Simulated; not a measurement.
Problem. S in space group P2/c (No. 13; Pearson symbol mP32) is relaxed with LDA (plane waves, PAW). What lattice parameters of the conventional cell result?

Solution. a = 7.867 Å, b = 12.798 Å, c = 8.626 Å, β = 121.9°.

Problem. Give the free coordinates with the occupied sites.

Solution. In one choice of origin and axes:

| atom | site | symmetry | x | y | z |
|---|---|---|---|---|---|
| S | 4g | 1 | 0.3460 | 0.6605 | 0.1758 |
| S | 4g | 1 | 0.1766 | 0.4214 | 0.1587 |
| S | 4g | 1 | 0.2493 | 0.5597 | 0.2984 |
| S | 4g | 1 | 0.4091 | 0.3180 | 0.3019 |
| S | 4g | 1 | 0.0896 | 0.2176 | 0.8898 |
| S | 4g | 1 | 0.2694 | 0.0222 | 0.5324 |
| S | 4g | 1 | 0.6757 | 0.1191 | 0.5455 |
| S | 4g | 1 | 0.1533 | 0.1231 | 0.3146 |

Problem. Is it a metal or does it have a gap at this level?

Solution. A gap of 1.71 eV.

The first step of the workflow began from a Materials Project structure, measured or hypothetical; the Crystallography Open Database files this formula in space group No. 13, but the cells were not matched. It is not the phase usual at ambient conditions (space group No. 70). Symmetry was held in the LDA relaxation; its stability against distortions is not shown here. A crystal of weakly bound molecules computed without a dispersion correction: the cell and the soft elastic constants depend strongly on that.

Potentials: the later of the program's two PAW sets.
